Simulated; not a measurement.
The relaxation started from an entry of Materials Project.

A relaxed structure of Y3Tl5. Space group Cmcm (No. 63). Computed with r2SCAN (plane waves to 500 eV, PAW, scalar-relativistic).

```xyz
16
Lattice="5.0150 -4.0655 0.0000 5.0150 4.0655 0.0000 0.0000 0.0000 10.4656" Properties=species:S:1:pos:R:3 pbc="T T T"
Y      2.0501     0.0000     0.0000
Y      7.9800     0.0000     0.0000
Y      7.9800     0.0000     5.2328
Y      2.0501     0.0000     5.2328
Y      5.0150     0.9691     2.6164
Y      5.0150    -0.9691     7.8492
Tl     7.2263    -1.6899     2.6164
Tl     2.8037     1.6899     7.8492
Tl     7.2263     1.6899     7.8492
Tl     2.8037    -1.6899     2.6164
Tl     5.0150    -4.0196     2.6164
Tl     5.0150     4.0196     7.8492
Tl     5.0150    -1.5892     0.4168
Tl     5.0150     1.5892    10.0488
Tl     5.0150     1.5892     5.6496
Tl     5.0150    -1.5892     4.8160
```

Volume per atom: 26.67 Å³
Density: 10.03 g/cm³
Band gap: zero (metallic)
Density of states at the Fermi level: about 0.48 states/eV/atom (0.05 eV Fermi–Dirac broadening, 6×6×4 k-mesh)
Shortest distances: Tl–Y 3.10 Å; Tl–Tl 3.12 Å
k-mesh: 6×6×4

Band energies at high-symmetry points (eV from the Fermi level; labels of this space group; no spin-orbit coupling), from −5 eV up to 2.7 eV:

| point | energies |
|---|---|
| Γ | -4.87 -4.86 -3.14 -2.89 -2.52 -2.29 -1.97 -1.69 -1.59 -1.39 -1.20 -1.09 -0.71 -0.53 -0.53 -0.39 -0.39 0.30 0.43 0.94 1.20 1.52 1.71 2.18 2.24 2.25 2.33 2.47 2.67 2.69 |
| Y | -4.07 -3.83 -3.24 -3.14 -1.92 -1.56 -1.34 -1.30 -1.15 -1.03 -0.85 -0.08 -0.06 -0.02 0.25 0.34 0.49 0.67 1.11 1.32 1.37 1.43 1.60 1.60 1.82 2.00 2.04 2.34 2.53 2.63 2.68 2.72 |
| F0 | -4.21 -3.74 -2.97 -2.96 -1.79 -1.62 -1.39 -1.20 -1.10 -1.08 -0.90 -0.36 -0.14 -0.11 -0.05 0.18 0.60 0.75 1.08 1.25 1.37 1.43 1.46 1.65 1.66 2.10 2.22 2.26 2.34 2.56 |
| Δ0 | -4.21 -3.74 -2.97 -2.96 -1.79 -1.62 -1.39 -1.20 -1.10 -1.08 -0.90 -0.36 -0.14 -0.11 -0.05 0.18 0.60 0.75 1.08 1.25 1.37 1.43 1.46 1.65 1.66 2.10 2.22 2.26 2.34 2.56 |
| Z | -4.88 -4.88 -2.79 -2.79 -2.44 -2.44 -1.83 -1.83 -1.65 -1.65 -1.29 -1.29 -0.91 -0.91 -0.29 -0.29 0.18 0.18 0.31 0.31 1.39 1.39 2.28 2.28 2.34 2.34 |
| B0 | -4.95 -4.95 -3.05 -3.05 -2.72 -2.72 -1.75 -1.75 -1.15 -1.15 -0.93 -0.93 -0.10 -0.10 0.30 0.30 0.53 0.53 0.71 0.71 1.10 1.10 1.59 1.59 1.82 1.82 1.93 1.93 2.28 2.28 2.49 2.49 2.69 2.69 |
| G0 | -4.95 -4.95 -3.05 -3.05 -2.72 -2.72 -1.75 -1.75 -1.15 -1.15 -0.93 -0.93 -0.10 -0.10 0.30 0.30 0.53 0.53 0.71 0.71 1.10 1.10 1.59 1.59 1.82 1.82 1.93 1.93 2.28 2.28 2.49 2.49 2.69 2.69 |
| T | -4.88 -4.88 -3.21 -3.21 -2.78 -2.78 -1.94 -1.94 -1.11 -1.11 -0.75 -0.75 0.21 0.21 0.39 0.39 0.60 0.60 0.75 0.75 1.14 1.14 1.47 1.47 1.79 1.79 1.89 1.89 2.09 2.09 2.40 2.40 2.45 2.45 |

No spin polarisation in the result.

The run could not lose the symmetry of its start.
